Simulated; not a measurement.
Q: TlCl (CsCl type, Pm-3m) is relaxed with r²SCAN+D4 in a plane-wave PAW code. What lattice parameters of the conventional cell result?

A: a = 3.931 Å.

Q: Is it a metal or does it have a gap at this level?

A: A gap of 2.67 eV, direct.

The cell was relaxed with r²SCAN+D4 under the symmetry of its start; phonons on a q-mesh show weakly imaginary modes. Spin–orbit coupling is left out wherever it is not named.

Potentials: the later of the program's two PAW sets.
